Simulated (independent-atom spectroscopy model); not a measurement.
Simulated: specular X-ray reflectivity by Parratt recursion with Névot-Croce roughness and Henke factors; no beam divergence or background; θ is the grazing angle of incidence, not 2θ. Photon energy 17479.3 eV (λ = 0.7093 Å).

Q: A film of BN lies on Si (density 2.33 g/cm³, roughness 0.13 nm). What thickness, density and surface roughness give this curve?

(θ (°), log₁₀ R): (0.060, 0.00), (0.070, 0.00), (0.080, 0.00), (0.090, 0.00), (0.100, -0.06), (0.110, -0.77), (0.120, -1.07), (0.130, -1.61), (0.140, -1.97), (0.150, -1.86), (0.160, -1.84), (0.170, -1.99), (0.180, -2.29), (0.190, -2.62), (0.200, -2.66), (0.210, -2.55), (0.220, -2.54), (0.230, -2.67), (0.240, -2.92), (0.250, -3.22), (0.260, -3.27), (0.270, -3.14), (0.280, -3.09), (0.290, -3.16), (0.300, -3.36), (0.310, -3.66), (0.320, -3.82), (0.330, -3.69), (0.340, -3.57), (0.350, -3.58), (0.360, -3.72), (0.370, -4.00), (0.380, -4.29), (0.390, -4.25), (0.400, -4.06), (0.410, -3.98), (0.420, -4.04), (0.430, -4.26), (0.440, -4.61), (0.450, -4.82), (0.460, -4.59), (0.470, -4.40), (0.480, -4.37), (0.490, -4.50), (0.500, -4.81), (0.510, -5.25), (0.520, -5.23), (0.530, -4.90), (0.540, -4.74), (0.550, -4.77)

A: The curve was made with thickness 30.2 nm, density 2.04 g/cm³ and roughness 0.82 nm. In a fit the fringe spacing fixes the thickness, the fringe contrast the density (the film is lighter than the substrate, whose critical angle can dominate), and the decay at high angle the roughness. Three successive clear minima on this grid, from 0.38° to 0.51°, give λ/(2Δsin θ) ≈ 31 nm without a refraction correction.
